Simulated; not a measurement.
Hf (hcp (Mg type)), relaxed and computed with several functionals (plane waves, PAW).

```json
[
 {"functional": "LDA", "a (Å)": "3.121", "c (Å)": "4.939", "V (Å³/atom)": "20.83"},
 {"functional": "r²SCAN+D4", "a (Å)": "3.194", "c (Å)": "5.039", "V (Å³/atom)": "22.26"},
 {"functional": "PBE+D3(BJ)", "a (Å)": "3.171", "c (Å)": "5.017", "V (Å³/atom)": "21.84"},
 {"functional": "PBE", "a (Å)": "…", "c (Å)": "…", "V (Å³/atom)": "…"},
 {"functional": "r²SCAN", "a (Å)": "3.198", "c (Å)": "5.046", "V (Å³/atom)": "22.35"},
 {"functional": "PBEsol", "a (Å)": "3.160", "c (Å)": "4.996", "V (Å³/atom)": "21.61"}
]
```

**Question.** Fill in the missing entries.

**Answer.** 
- PBE, a (Å): 3.205
- PBE, c (Å): 5.067
- PBE, V (Å³/atom): 22.53

All cells were relaxed under the symmetry of their starts (and spin orders); stability against distortions was not tested throughout. Named crystals with no word on spin ran without spin polarisation. Spin–orbit coupling is left out wherever it is not named.

Potentials: the earlier of the program's two PAW sets. The files were generated under PBE; for other functionals the program regenerates the frozen cores, and for LDA and PBEsol the local potential too.

The program is a plane-wave DFT code.
